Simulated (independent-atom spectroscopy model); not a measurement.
# X-ray reflectivity of VO₂ / GaAs

Simulated: specular X-ray reflectivity by Parratt recursion with Névot-Croce roughness and Henke factors; no beam divergence or background; θ is the grazing angle of incidence, not 2θ. Photon energy 8047.8 eV; layers from the top.

```
layer  density (g/cm³)  thickness (nm)  roughness of its top (nm)
  VO₂             4.41            25.3                       0.19
 GaAs             5.32       substrate                       0.49
```

(θ (°), log₁₀ R): (0.090, -0.02), (0.130, -0.02), (0.170, -0.04), (0.210, -0.05), (0.250, -0.08), (0.290, -0.19), (0.330, -0.74), (0.370, -1.24), (0.410, -1.52), (0.450, -1.63), (0.490, -1.91), (0.530, -2.14), (0.570, -2.17), (0.610, -2.30), (0.650, -2.53), (0.690, -2.65), (0.730, -2.66), (0.770, -2.76), (0.810, -2.96), (0.850, -3.05), (0.890, -3.04), (0.930, -3.12), (0.970, -3.29), (1.010, -3.38), (1.050, -3.37), (1.090, -3.41), (1.130, -3.56), (1.170, -3.66), (1.210, -3.65), (1.250, -3.67), (1.290, -3.78), (1.330, -3.90), (1.370, -3.91), (1.410, -3.91), (1.450, -3.99), (1.490, -4.11), (1.530, -4.14), (1.570, -4.12), (1.610, -4.18), (1.650, -4.29)

The reflectivity stays below one half from 0.33° on. Away from its ends the grid shows no minima deeper than 0.02 in log₁₀ R, and log₁₀ R is -4.3 at 1.65°.
